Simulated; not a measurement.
The Rh–Cl system

These are results of DFT PBE, scalar-relativistic, plane waves, PAW, not measurements. All cells share a 420 eV cutoff and Γ-centred k meshes spaced at most about 0.3 Å⁻¹ (about 0.25 or finer for metals, 2π included). No spin polarisation.

Formation energies are uncorrected and refer to the elements' standard structures at the same level (Cl₂ as a molecule).

These are static total energies at zero pressure. Weakly bound directions are ill-defined at this level, which has no dispersion term (RhCl3 C2/m). Kohn–Sham gaps at this level usually fall short of measured ones. In Rh2Cl Fm-3m an odd number of electrons in the primitive cell allows no gap without spin; a larger cell or a magnetic state could open one. A magnetic state wasn't ruled out in cells without spin, among them Rh2Cl Fm-3m.

Database cells and invented structures were relaxed alike (other known phases may be missing); the table has the lowest at each composition. Materials Project cells can be hypothetical. The lowest database cell of Rh (-0.001) lies slightly below the reference, and the hull starts from that value.

```tsv
phase	lowest structure	reached from	V (Å³/atom)	ΔE_f (eV/atom)	above hull (eV/atom)	gap on mesh (eV)
Rh3Cl	Pm-3m (No. 221)	Cu3Au (L1_2) type (Pm-3m)	15.0	0.823	1.052	0.00
Rh2Cl	Fm-3m (No. 225)	fluorite type (Fm-3m)	16.0	0.871	1.176	0.00
RhCl	P4/mmm (No. 123)	litharge type (P4/nmm), changed on relaxing	17.6	0.366	0.823	0.00
RhCl2	P4_2/mnm (No. 136)	a Materials Project cell	20.0	-0.403	0.206	0.00
RhCl3	C2/m (No. 12)	a cell as deposited in COD	26.5	-0.684	0.000	1.53
```

On the hull of the phases computed: RhCl3.

RhCl2 in this cell would release 206 meV/atom by parting into 11.1 % Rh + 88.9 % RhCl3 (shares of atoms). RhCl in this cell would release 0.82 eV/atom by parting into 33.3 % Rh + 66.7 % RhCl3 (shares of atoms). Rh3Cl in this cell would release 1.05 eV/atom by parting into 66.7 % Rh + 33.3 % RhCl3 (shares of atoms). Some structure types and database cells were kept out of the candidates from the start, so a known form may be missing.
